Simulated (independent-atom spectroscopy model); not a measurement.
## X-ray reflectivity of NiO / Si

Simulated: specular X-ray reflectivity by Parratt recursion with Névot-Croce roughness and Henke factors; no beam divergence or background; θ is the grazing angle of incidence, not 2θ. Photon energy 17479.3 eV; layers from the top.

| layer | density (g/cm³) | thickness (nm) | roughness of its top (nm) |
| --- | --- | --- | --- |
| NiO | 5.95 | 53.6 | 0.26 |
| Si | 2.33 | substrate | 0.38 |

| θ (°) | log₁₀ R |
| --- | --- |
| 0.06 | -0.01 |
| 0.07 | -0.01 |
| 0.08 | -0.02 |
| 0.09 | -0.02 |
| 0.1 | -0.02 |
| 0.11 | -0.03 |
| 0.12 | -0.03 |
| 0.13 | -0.04 |
| 0.14 | -0.05 |
| 0.15 | -0.07 |
| 0.16 | -0.17 |
| 0.17 | -0.45 |
| 0.18 | -0.99 |
| 0.19 | -0.87 |
| 0.2 | -1.38 |
| 0.21 | -1.06 |
| 0.22 | -1.91 |
| 0.23 | -1.35 |
| 0.24 | -1.50 |
| 0.25 | -2.24 |
| 0.26 | -1.58 |
| 0.27 | -1.80 |
| 0.28 | -2.52 |
| 0.29 | -1.83 |
| 0.3 | -1.95 |
| 0.31 | -2.80 |
| 0.32 | -2.13 |
| 0.33 | -2.06 |
| 0.34 | -2.77 |
| 0.35 | -2.52 |
| 0.36 | -2.20 |
| 0.37 | -2.59 |
| 0.38 | -3.07 |
| 0.39 | -2.42 |
| 0.4 | -2.50 |
| 0.41 | -3.30 |
| 0.42 | -2.80 |
| 0.43 | -2.55 |
| 0.44 | -2.97 |
| 0.45 | -3.39 |
| 0.46 | -2.75 |
| 0.47 | -2.81 |
| 0.48 | -3.55 |
| 0.49 | -3.17 |
| 0.5 | -2.85 |
| 0.51 | -3.17 |
| 0.52 | -3.80 |
| 0.53 | -3.10 |
| 0.54 | -3.04 |
| 0.55 | -3.63 |
| 0.56 | -3.61 |
| 0.57 | -3.14 |
| 0.58 | -3.30 |
| 0.59 | -4.06 |
| 0.6 | -3.48 |
| 0.61 | -3.25 |
| 0.62 | -3.63 |
| 0.63 | -4.11 |
| 0.64 | -3.45 |
| 0.65 | -3.43 |

The reflectivity stays below one half from 0.17° on. Away from its ends the grid shows 15 minima deeper than 0.02 in log₁₀ R, and log₁₀ R is -3.4 at 0.65°. Above the critical angle this step would barely resolve the fastest fringes.
